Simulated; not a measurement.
HfSi$_{2}$ (C49 type, space group Cmcm)

```yaml
crystal:
  lattice:
    - [1.84139, -7.29901, 0.00000]
    - [1.84139, 7.29901, 0.00000]
    - [0.00000, 0.00000, 3.65821]
  atoms:
    - { symbol: Si, position: [0.94568, 0.05432, 0.75000] }
    - { symbol: Si, position: [0.05432, 0.94568, 0.25000] }
    - { symbol: Si, position: [0.24976, 0.75024, 0.75000] }
    - { symbol: Si, position: [0.75024, 0.24976, 0.25000] }
    - { symbol: Hf, position: [0.60551, 0.39449, 0.75000] }
    - { symbol: Hf, position: [0.39449, 0.60551, 0.25000] }
```

E(V) scan at fixed shape, V₀ the volume above. The atoms relax within the cell's symmetry.

The numbers are results of PBE (plane waves to 420 eV, PAW, scalar-relativistic), not measurements. k mesh 13×13×13 (Γ-centred), Fermi-Dirac smearing 0.05 eV. Stress and pressure are positive under compression. HfSi2 is run without spin polarisation. HfSi2 was relaxed with its symmetry unable to fall. Relaxed HfSi2 has the space group of a phase filed in the COD or a table of measured cells, and wasn't matched to it further. Spin-orbit coupling is left out, though Hf is heavy.

At one point of the scan the stress tensor (GPa) is:

```
   -7.4      0.0      0.0
    0.0     -6.1      0.0
    0.0      0.0     -7.9
```

Q: Which point is it?
A) V/V₀ = 1.128
B) V/V₀ = 1.064
C) V/V₀ = 1.096
D) V/V₀ = 1.032

A: B, V/V₀ = 1.064

(Under strain, the slope of the energy per volume gives the stress and its curvature an elastic modulus.)
